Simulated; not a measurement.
All numbers below come from DFT PBE, scalar-relativistic, plane waves, PAW. Cutoff 420 eV, Γ-centred meshes of about 0.25 Å⁻¹ or finer for metals and 0.3 Å⁻¹ for insulators (2π included), Gaussian smearing. Collinear spin where magnetic atoms keep a moment.

A search for NiMoIrPdW relaxed 25 candidates briefly (cells proposed by chemical analogy and random cells on Wyckoff sites, of up to 10 atoms) and refined the best few, then tested the leader with random kicks, phonons and opposed magnetic orders.

The zero of energy is the elements' standard structures at the same level; no fitted shifts are applied.

Q: What did the search find?

A: Space group P-3m1 (No. 164), trigonal, a = 2.771 Å, c = 22.020 Å. Around Ni lie 3 Mo at 2.55 Å, 3 Pd at 2.65 Å and 6 Ni at 2.77 Å; around Mo lie 3 Ni at 2.55 Å, 3 Ir at 2.76 Å and 6 Mo at 2.77 Å; Pd has 3 Ni at 2.65 Å and 9 Pd at 2.77–2.84 Å; Ir is surrounded by 3 Mo at 2.76 Å, 3 W at 2.77 Å and 6 Ir at 2.77 Å; W has 3 Ir at 2.77 Å and 9 W at 2.77–2.93 Å. It came from a cell proposed by chemical analogy (P-3m1). The next of the refined candidates lies 14 meV/atom higher, a margin that mesh noise or the functional's error could turn. Its energy over the elements is −0.01 eV/atom, and it has no gap on the mesh, with no moments. Its phonons show no imaginary mode on the q points computed. With its atoms moved at random it came back.

```
CELL_PARAMETERS angstrom
2.77085 0.00000 0.00000
-1.38543 2.39963 0.00000
0.00000 0.00000 22.01961
ATOMIC_POSITIONS crystal
Ni 0.33333 0.66667 0.85081
Ni 0.66667 0.33333 0.14919
Mo 0.66667 0.33333 0.76059
Mo 0.33333 0.66667 0.23941
Pd 0.33333 0.66667 0.05329
Pd 0.66667 0.33333 0.94671
Ir 0.33333 0.66667 0.65827
Ir 0.66667 0.33333 0.34173
W 0.33333 0.66667 0.44418
W 0.66667 0.33333 0.55582
```

It is the lowest that this search found, not a proven ground state; larger cells weren't tried, and a mixture of other phases may lie lower. These runs have no spin–orbit coupling, which can matter for Ir and W. The runs of the search kept here took about 450 CPU minutes on Intel(R) Xeon(R) Platinum 8259CL CPU @ 2.50GHz (Skylake/Cascade Lake), a shared host. Some candidate types were left out of the draw beforehand, so a known form may be missing.
